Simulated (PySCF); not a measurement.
A molecule has these computed properties:

- mean static polarisability (PBE/def2-TZVPD, PySCF; gas phase, geometry B3LYP-D3(BJ)/def2-TZVPD): 36.6 bohr³
- highest occupied level (HF/def2-TZVPD, PySCF; gas phase, geometry B3LYP-D3(BJ)/def2-TZVPD): -17.87 eV
- mean static polarisability (B3LYP/def2-TZVPD, PySCF; gas phase, geometry B3LYP-D3(BJ)/def2-TZVPD): 36.7 bohr³
- orbital gap (B3LYP/def2-TZVPD, PySCF; gas phase, geometry B3LYP-D3(BJ)/def2-TZVPD): 3.01 eV
- orbital gap (HF/def2-TZVPD, PySCF; gas phase, geometry B3LYP-D3(BJ)/def2-TZVPD): 9.87 eV
- orbital gap (PBE/def2-TZVPD, PySCF; gas phase, geometry B3LYP-D3(BJ)/def2-TZVPD): 1.32 eV
- mean static polarisability (HF/def2-TZVPD, PySCF; gas phase, geometry B3LYP-D3(BJ)/def2-TZVPD): 35.2 bohr³
- highest occupied level (B3LYP/def2-TZVPD, PySCF; gas phase, geometry B3LYP-D3(BJ)/def2-TZVPD): -14.92 eV
- highest occupied level (PBE/def2-TZVPD, PySCF; gas phase, geometry B3LYP-D3(BJ)/def2-TZVPD): -13.85 eV

### Question
To which candidate do these values belong?
(A) CClF (SMILES F[C]Cl)
(B) ClHg+ (SMILES [Cl][Hg+])
(C) Cl2Zn (SMILES [Cl][Zn][Cl])
(D) ClLi (SMILES [Li][Cl])

### Answer
B, ClHg+ (SMILES [Cl][Hg+]). The others differ: ClLi (SMILES [Li][Cl]) has orbital gap 4.02 eV (PBE/def2-TZVPD, PySCF; gas phase, geometry PBE0-D3(BJ)/def2-TZVPD) and highest occupied level -5.86 eV (PBE/def2-TZVPD, PySCF; gas phase, geometry PBE0-D3(BJ)/def2-TZVPD); Cl2Zn (SMILES [Cl][Zn][Cl]) has orbital gap 5.12 eV (PBE/def2-TZVPD, PySCF; gas phase, geometry PBE-D3(BJ)/def2-TZVP) and highest occupied level -7.82 eV (PBE/def2-TZVPD, PySCF; gas phase, geometry PBE-D3(BJ)/def2-TZVP); CClF (SMILES F[C]Cl) has highest occupied level -6.69 eV (PBE/def2-TZVPD, PySCF; gas phase, geometry ωB97X-D3(BJ)/def2-TZVP) and orbital gap 2.58 eV (PBE/def2-TZVPD, PySCF; gas phase, geometry ωB97X-D3(BJ)/def2-TZVP).
